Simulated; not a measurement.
In the unnamed program at the PBEsol level (PAW), SnO in the zinc blende structure (F-43m) relaxes to a = 5.375 Å. O has 4 nearest neighbours from 2.33 Å (tetrahedral); Sn has 4 nearest neighbours from 2.33 Å (tetrahedral). Its formation energy from the elements is -0.78 eV/atom, with no fitted shifts.

Electronic character: metallic (no gap). Gap from PBEsol with spin–orbit coupling: none (metallic).

An equation-of-state fit gives a bulk modulus of 66.4 GPa. The relaxed-ion elastic constants in GPa are C11 = 68.0, C12 = 66.4, C44 = -38.8. The highest mode at Γ lies at 204 cm^-1.

The start of the workflow was typed in or built on a structure type; neither database checked (COD, Materials Project) lists it. It is not the phase usual at ambient conditions (space group No. 129). Symmetry was held in the PBEsol relaxation. At this level the phase is mechanically unstable. The volume moved by 16 % from the start of the relaxation. As this level gives no gap, shear constants depend on the k-mesh and smearing (Fermi–Dirac, 0.1 eV here). As this level gives no gap, phonon frequencies hold no LO–TO term and depend on the k-mesh and smearing (Fermi–Dirac, 0.1 eV here). The references are the lowest solids computed at this level, not always the standard phases (solids in place of the gases). Spin–orbit coupling is left out wherever it is not named.

Potentials: the earlier of the program's two PAW sets. The files were generated under PBE; for other functionals the program regenerates the frozen cores, and for LDA and PBEsol the local potential too.
